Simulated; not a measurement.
Relaxed candidate structures of TlO2:

A. I4₁/amd, origin choice 1 (No. 141), tI12, anatase type; a = b = 4.3587 Å, c = 10.5744 Å, α = β = γ = 90.00°; Tl 4b (0.000, 0.000, 0.500); O 8e (0.000, 0.000, 0.303); non-magnetic

B. P4₂/mnm (No. 136), tP6, rutile type; a = b = 5.0580 Å, c = 3.4405 Å, α = β = γ = 90.00°; Tl 2a (0.000, 0.000, 0.000); O 4g (0.188, 0.188, 0.500); ferromagnetic

C. I4/mmm (No. 139), tI6; a = b = 4.057 Å, c = 4.677 Å, α = β = γ = 90.00°; Tl 2b (0.000, 0.000, 0.500); O 4d (0.000, 0.500, 0.250); non-magnetic

### Question
Order them by energy per atom (lowest first) at the level PBEsol (plane waves to 420 eV, PAW, scalar-relativistic).

### Answer
C (reference, the lowest of the structures calculated here), B (+0.03 eV/atom), A (+0.08 eV/atom)

Each run could gain symmetry but not lose that of its start, so entries can be saddle points. All of these are generated cells (placed on structure types, drawn at random, substituted or restacked) that were not matched to a known phase here. Each structure is listed in the lowest spin state found for it. The real structure of this composition may not be among these, and whether this composition forms is not checked here. Static energies at zero pressure. The runs use different k-meshes, so differences are rounded accordingly. Spin states reached: non-magnetic, ferromagnetic; non-magnetic ones ran without spin or lost their moments; spin orders were not searched systematically.
